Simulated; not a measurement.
Each is relaxed and computed with an electronic-structure code at the PBEsol level (PAW). Which is the only metal?
(A) SiNi2, Pnma (Si on 4c, Ni on 4c, Ni on 4c)
(B) CdSiN2, R-3m (Cd on 3a, Si on 3b, N on 6c)
(C) SiGe, R-3m (Si on 6c, Ge on 6c)
(D) SiBCN, P3m1 (B on 1b, Si on 1c, C on 1b, N on 1c)

A, SiNi2, Pnma (Si on 4c, Ni on 4c, Ni on 4c). SiNi2: metal; SiGe: gap 0.33 eV (indirect); CdSiN2: gap 1.26 eV (indirect); SiBCN: gap 2.40 eV (indirect). Typed or built starts, not in the databases checked: SiGe, R-3m (Si on 6c, Ge on 6c); CdSiN2, R-3m (Cd on 3a, Si on 3b, N on 6c); SiBCN, P3m1 (B on 1b, Si on 1c, C on 1b, N on 1c). All cells were relaxed under the symmetry of their starts (and spin orders); stability against distortions was not tested throughout. Rows with no word on spin ran without spin polarisation. Scalar-relativistic: spin–orbit coupling is off unless named, which matters more the heavier the elements.

Potentials: the earlier of the program's two PAW sets. The files were generated under PBE; for other functionals the program regenerates the frozen cores, and for LDA and PBEsol the local potential too.
